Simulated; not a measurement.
# Lu8H8CCl8: frames of a relaxation, C_i, charge +0, atoms relaxed at the host's cell

All numbers are calculated (PBEsol, no spin polarisation, no spin-orbit coupling; PAW set soft_2, 420 eV, k-mesh 4×4×4), not measured.

Positions in Å and forces in eV/Å; free energies count from the last frame.

```
25
Lattice="3.587 -6.214 0.000 -3.587 -6.214 0.000 0.000 -4.142 -9.406" Properties=species:S:1:pos:R:3:forces:R:3 pbc="T T T" step=1 dE=5.225eV
Cl   -0.009   -2.034   -1.715    0.055   -0.313   -0.258
Cl    1.832   -5.168   -1.758   -0.320    0.042    0.017
Cl   -1.766   -5.094   -1.775    0.134   -0.304    0.068
Cl    0.000   -8.285   -1.737   -0.021    0.049    0.008
Cl   -0.072  -14.470   -7.660    0.323    0.015    0.042
Cl   -1.872  -11.342   -7.649    0.472   -0.278   -0.057
Cl    1.739  -11.419   -7.684   -0.032   -0.019    0.309
Cl    0.000   -8.285   -7.669   -0.049    0.001   -0.003
H     0.000  -10.356   -3.904    0.002   -0.015   -0.081
H    -1.794   -7.249   -3.904   -0.006    0.028   -0.034
H     1.794   -7.249   -3.904    0.024    0.034   -0.048
H     0.000   -4.142   -3.904    0.024    0.006   -0.152
H     0.000   -6.214   -5.502   -0.029    0.022    0.057
H     1.794   -9.320   -5.502   -0.004   -0.017    0.049
H    -1.794   -9.320   -5.502   -0.039   -0.003    0.047
H     0.000  -12.427   -5.502   -0.021    0.004    0.123
Lu    0.000  -10.356   -6.011   -0.062   -0.230   -0.167
Lu   -1.794   -7.249   -6.011   -0.299    0.131   -0.187
Lu    1.794   -7.249   -6.011    0.010    0.231   -0.015
Lu    0.000   -4.142   -6.011   -0.340    0.095   -0.393
Lu    0.000   -6.214   -3.395    0.037    0.297    0.123
Lu    1.794   -9.320   -3.395    0.253    0.133   -0.028
Lu   -1.794   -9.320   -3.395   -0.236   -0.009    0.150
Lu    0.000  -12.427   -3.395    0.118    0.049    0.474
C    -0.019   -0.014   -0.033    0.008    0.051   -0.045
```

```
25
Lattice="3.587 -6.214 0.000 -3.587 -6.214 0.000 0.000 -4.142 -9.406" Properties=species:S:1:pos:R:3:forces:R:3 pbc="T T T" step=9 dE=3.441eV
Cl    0.037   -2.264   -1.707    0.038    0.087    0.023
Cl    1.605   -5.104   -1.605   -0.240    0.117    0.126
Cl   -1.567   -5.141   -1.695    0.127   -0.001   -0.126
Cl    0.015   -8.303   -1.714    0.029   -0.012    0.019
Cl    0.000  -14.490   -7.629    0.013    0.010    0.003
Cl   -1.788  -11.397   -7.647    0.034   -0.013    0.012
Cl    1.788  -11.396   -7.642   -0.006   -0.003    0.017
Cl    0.000   -8.287   -7.619    0.005   -0.004    0.006
H     0.013  -10.375   -3.859    0.022   -0.022    0.006
H    -1.801   -7.255   -3.866   -0.012   -0.008   -0.007
H     1.820   -7.261   -3.862    0.015   -0.018    0.012
H     0.014   -4.158   -3.934    0.026   -0.023    0.022
H     0.003   -6.209   -5.481    0.010   -0.011    0.002
H     1.801   -9.328   -5.463   -0.008    0.001    0.011
H    -1.797   -9.329   -5.471    0.015   -0.003   -0.004
H    -0.002  -12.426   -5.500    0.013   -0.004    0.049
Lu    0.001  -10.382   -5.972   -0.014    0.038    0.016
Lu   -1.818   -7.238   -5.972    0.001   -0.020    0.049
Lu    1.817   -7.240   -5.973   -0.029   -0.034   -0.005
Lu    0.002   -4.145   -6.008    0.013    0.010   -0.122
Lu    0.015   -6.235   -3.383    0.038   -0.005   -0.120
Lu    1.827   -9.347   -3.366    0.011   -0.069   -0.018
Lu   -1.786   -9.341   -3.372    0.078   -0.098   -0.024
Lu    0.016  -12.437   -3.175    0.108    0.013    0.230
C    -0.380    0.419   -1.012   -0.287    0.073   -0.180
```

```
25
Lattice="3.587 -6.214 0.000 -3.587 -6.214 0.000 0.000 -4.142 -9.406" Properties=species:S:1:pos:R:3:forces:R:3 pbc="T T T" step=25 dE=0.000eV
Cl    0.036   -2.123   -1.693   -0.001    0.001    0.002
Cl    1.860   -5.218   -0.507   -0.001    0.000    0.021
Cl   -1.729   -5.178   -1.693    0.001    0.000    0.007
Cl    0.095   -8.337   -1.693    0.001    0.001    0.006
Cl    0.122  -14.500   -7.593    0.003    0.001   -0.001
Cl   -1.729  -11.427   -7.687    0.000    0.000    0.000
Cl    1.859  -11.494   -7.593   -0.002    0.000   -0.003
Cl    0.007   -8.285   -7.594   -0.002   -0.002   -0.001
H     0.110  -10.364   -3.966    0.001    0.000    0.001
H    -1.730   -7.285   -3.837    0.004    0.004    0.000
H     1.859   -7.336   -3.965   -0.001    0.001    0.000
H     0.020   -4.150   -3.966    0.000   -0.002    0.000
H     0.074   -6.243   -5.415    0.000    0.000    0.004
H     1.859   -9.355   -5.482    0.000    0.000    0.000
H    -1.729   -9.366   -5.416    0.000   -0.001    0.001
H     0.056  -12.457   -5.415   -0.001    0.000    0.003
Lu    0.047  -10.401   -6.013    0.000    0.000    0.004
Lu   -1.729   -7.284   -5.888    0.000   -0.001    0.003
Lu    1.858   -7.263   -6.012    0.004    0.001    0.002
Lu    0.083   -4.188   -6.012    0.003    0.003    0.002
Lu    0.144   -6.202   -3.270   -0.004   -0.004   -0.015
Lu    1.859   -9.355   -3.400    0.000    0.000   -0.008
Lu   -1.728   -9.445   -3.272   -0.004   -0.002   -0.008
Lu   -0.013  -12.416   -3.271   -0.001   -0.002   -0.011
C    -1.728    1.002   -2.275    0.002    0.001   -0.008
```

Wall times: PBEsol single point (24 atoms), 10 s; PBEsol cell relaxation (6 atoms), 69 s; PBEsol relaxation (25 atoms), 29 min. They ran on 8 threads of Arm Neoverse V2. Launch command: `dft run input.yaml --threads 8 --pin off --max-ram 14336MiB --backend cpu --events-out ev --progress --plain --runs-dir out`. Each time covers all that its run computed. The machines were shared, so the times are rough. The program was a development build.
